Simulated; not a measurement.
The relaxed structure here is a generated cell of AlN: the first start was made by placing the elements on the sites of a structure type, and the end was not matched to a known phase here, so it may be hypothetical. Known forms of AlN include space group No. 186, 216.

The end point of a relaxation of AlN. Space group Pm-3m (No. 221), CsCl type. These are r2SCAN (plane waves to 500 eV, PAW, scalar-relativistic) values and carry that method's errors.

```cif
data_AlN
_chemical_formula_sum 'Al1 N1'
_space_group_name_H-M_alt 'Pm-3m'
_space_group_IT_number 221
_space_group_name_Hall '-P 4 2 3'
_cell_length_a 2.58524
_cell_length_b 2.58524
_cell_length_c 2.58524
_cell_angle_alpha 90.000
_cell_angle_beta 90.000
_cell_angle_gamma 90.000
loop_
_atom_site_label
_atom_site_type_symbol
_atom_site_symmetry_multiplicity
_atom_site_Wyckoff_symbol
_atom_site_fract_x
_atom_site_fract_y
_atom_site_fract_z
_atom_site_occupancy
Al1 Al 1 a 0.00000 0.00000 0.00000 1
N1 N 1 b 0.50000 0.50000 0.50000 1
```

```yaml
volume_per_atom: 8.64 Å³
density: 3.94 g/cm³
band_gap: zero (metallic)
Density of states at the Fermi level: about 0.21 states/eV/atom (0.05 eV Fermi–Dirac broadening, 18×18×18 k-mesh)
shortest_distances: Al–N 2.24 Å; Al–Al 2.59 Å; N–N 2.59 Å
k-mesh: 18×18×18
```

No spin polarisation in the result.

The run could not lose the symmetry of its start: the end is stationary, and may be a saddle point rather than a minimum.

All atoms sit on sites fixed by symmetry, so only the cell could relax.
